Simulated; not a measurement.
Relaxed-ion elastic tensor of Ga2O3 (La2O3 or Ni2Al3 type, P-3m1) in GPa (Voigt order), DFT-PBEsol with PAW potentials; density 5.76 g/cm³, 10.82 Å³ per atom.

```
  263    204   18.7   18.0    0.0    0.0
  204    263   18.7  -18.0    0.0    0.0
 18.7   18.7   21.9    0.0    0.0    0.0
 18.0  -18.0    0.0   17.4    0.0    0.0
  0.0    0.0    0.0    0.0   17.4   18.0
  0.0    0.0    0.0    0.0   18.0   29.5
```

**Question.** Is the crystal mechanically stable?

**Answer.** Yes: the smallest eigenvalue of C is 4.5 GPa.

**Question.** Work out the Voigt and Reuss bounds. Is their mean of use?

**Answer.** K_V = 115, K_R = 21.8; G_V = 33.3, G_R = 8.9 GPa. The bounds lie so far apart that a Hill average or a Debye temperature from it would say little.

The cell is a constructed one: a structure type filled with these elements; neither database checked (COD, Materials Project) lists it. It is not the phase usual at ambient conditions (space group No. 12, 167). Symmetry was held in the PBEsol relaxation. At this level the phase is dynamically unstable (imaginary phonons).

Potentials: the earlier of the program's two PAW sets. The files were generated under PBE; for other functionals the program regenerates the frozen cores, and for LDA and PBEsol the local potential too.
